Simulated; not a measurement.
NbN (rock salt, Fm-3m), a = 4.380 Å, b = 4.380 Å, c = 4.380 Å, α = 90.00°, β = 90.00°, γ = 90.00°; the cell used has 2 atoms.

This is the PBEsol-relaxed structure.

Task: All from DFT-PBEsol with PAW potentials, unless another level is named. Predict the electronic character.

Result: metallic (no gap).

Task: And the density of states at the Fermi level?

Result: 0.44 states/eV per atom (mean over ±0.08 eV).

Task: And the formation energy from the elements (no fitted shifts)?

Result: -1.15 eV/atom.

Task: Next, the gap with spin–orbit coupling?

Result: none (metallic).

The PBEsol relaxation kept the symmetry of its start. No spin polarisation was allowed. The references are the lowest solids computed at this level, not always the standard phases (solids in place of the gases). Spin–orbit coupling is left out wherever it is not named.

Potentials: the later of the program's two PAW sets.
